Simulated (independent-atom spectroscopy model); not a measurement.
Simulated characterisation of CeO₂

Density 7.22 g/cm³ (nominal value); formula mass 172 g/mol; mass fractions Ce 81.4 %, O 18.6 %.

**X-ray fluorescence.** Calculated with the Sherman equation for a thick sample under monochromatic light: primary fluorescence only, ideal detector. Only a fixed set of main lines is modelled (Kα, Kβ; from Sc Lℓ, Lη, Lα, Lβ1-4,6,15, Lγ1-3; from Gd Mα and Mβ, which are rough), and Siegbahn partners within 80 eV are merged at their weighted mean. Lines under 1 keV or 0.3 % are left out.

Conditions: 22.163 keV photons, incidence 90°, take-off 30° from the surface.

```tsv
energy (keV)	assignment	relative intensity	depth (μm)
4.289	Ce Lℓ	2.9	2.0
4.730	Ce Lη	1.6	2.5
4.838	Ce Lα1,2	100.0	2.6
5.263	Ce Lβ1	73.6	3.2
5.276	Ce Lβ4	18.3	3.3
5.363	Ce Lβ3	28.9	3.4
5.434	Ce Lβ6	1.2	3.5
5.613	Ce Lβ2,15	23.2	3.8
6.054	Ce Lγ1	6.4	1.7
6.335	Ce Lγ2,3	4.7	1.4
```

The depth is the 1/e sampling depth of each line in this geometry.

**Electron mean free paths.** Calculated: TPP-2M for λ, Dirac partial waves of free atoms for elastic scattering, and the effective attenuation length L = λ(1 − 0.738 ω), ω being the single-scattering albedo. The TPP-2M gap parameter is 3.2 eV. Both formulas are extrapolated above 2 keV.

TPP-2M valence count per formula unit: 21; free-electron plasmon energy 27.0 eV.

```csv
energy (eV),inelastic λ (nm),elastic (nm),transport (nm),albedo,attenuation length (nm)
300,0.762,0.409,1.57,0.327,0.578
697,1.33,0.634,3.41,0.281,1.06
1200,1.99,0.864,6.38,0.238,1.64
2000,2.96,1.17,12.1,0.196,2.53
3000,4.10,1.50,21.0,0.163,3.60
5000,6.22,2.08,43.2,0.126,5.64
8440,9.64,2.94,94.0,0.093,8.97
10000,11.1,3.29,121,0.084,10.4
```

**Photoelectron survey.** Peak areas are calculated for a homogeneous solid (computed cross sections, dipole angular factors, TPP-2M paths, tabulated binding energies of the elements, no chemical shifts). The TPP-2M gap parameter is 3.2 eV. Listed are full shells bound by more than 14 eV, with kinetic energy above 150 eV and area above 1 % of the strongest (a doublet is listed only if both partners pass the cuts on binding and kinetic energy, and then whole if its stronger partner passes 1 %); Auger lines and the 2s levels of N, O and F are left out, and shallow levels are bands in real solids.

Conditions: photon energy 1486.7 eV, 45° between source and analyser.

```
binding energy (eV)  assignment  relative intensity
               17.0    Ce 5p3/2                 2.8
               19.8    Ce 5p1/2                 1.4
               37.8       Ce 5s                 1.4
              109.0       Ce 4d                41.5
              206.5    Ce 4p3/2                16.1
              223.2    Ce 4p1/2                 7.7
              291.0       Ce 4s                 6.0
              532.0        O 1s                23.6
              883.8    Ce 3d5/2               100.0
              902.4    Ce 3d3/2                68.0
             1187.0    Ce 3p3/2                26.6
             1274.0    Ce 3p1/2                10.0
```
